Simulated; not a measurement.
CeN:
```yaml
crystal:
  lattice:
    - [0.00000, 2.54033, 2.54033]
    - [2.54033, 0.00000, 2.54033]
    - [2.54033, 2.54033, 0.00000]
  atoms:
    - { symbol: Ce, position: [0.00000, 0.00000, 0.00000] }
    - { symbol: N, position: [0.50000, 0.50000, 0.50000] }
```
The run is spin-polarised; directions of the spins, atom by atom: ↑ 0.

Relaxed with r²SCAN.

**Question.** Give the Bader charges and basin volumes of the independent atoms, r²SCAN in a plane-wave PAW code.

**Answer.** 

```
atom  Bader charge (e)  Bader volume (Å³)
----  ----------------  -----------------
Ce1              +1.76               18.2
N2               -1.76               14.6
```

Space group Fm-3m (rock salt). The workflow started from a Materials Project entry (that database holds measured and hypothetical structures alike); the Crystallography Open Database files this formula in space group No. 225, but the cells were not matched. Whether it is the stable phase at ambient conditions was not checked. The r²SCAN relaxation kept the symmetry of its start; whether a distortion lowers the energy is not shown. Magnetic state: ferromagnetic, chosen from 3 collinear starts compared on coarse meshes (ties went to the first, and starts can fall back to one state), not a proven ground state. The 4f shell is in the valence, and the state reached may lie above the lowest one. Other orbital occupations within this spin state were not tried. No Hubbard U is applied. Scalar-relativistic: spin–orbit coupling is off unless named, which matters more the heavier the elements.

Potentials: the later of the program's two PAW sets.
